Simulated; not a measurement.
Piezoelectric tensor of BaTiO$_{3}$

All numbers below come from an electronic-structure code, DFT PBE+U, scalar-relativistic, plane waves, PAW. Plane waves to 420 eV; Γ-centred k mesh 6×6×6; fixed occupations. U_eff = 4.0 eV on Ti d. No spin polarisation.

The cell, relaxed at this level:
```
CELL_PARAMETERS angstrom
2.86037 1.65144 2.34605
-2.86037 1.65144 2.34605
0.00000 -3.30287 2.34605
ATOMIC_POSITIONS crystal
Ba 0.00268 0.00268 0.00268
Ti 0.51280 0.51280 0.51280
O 0.49032 0.49032 0.98258
O 0.49032 0.98258 0.49032
O 0.98258 0.49032 0.49032
```

**Question.** Give the clamped-ion proper piezoelectric stress tensor e_iJ (C/m², Voigt columns xx yy zz yz xz xy).

**Answer.**
```
x    0.000  0.000  0.000  0.000 -0.171 -0.234
y   -0.234  0.234  0.000 -0.171  0.000  0.000
z   -0.051 -0.051  0.209  0.000  0.000  0.000
```
Signs follow the orientation of the cell as given.


Cost: 1 run of about 3.1 core-minutes, on Arm Neoverse V1 (shared hosts).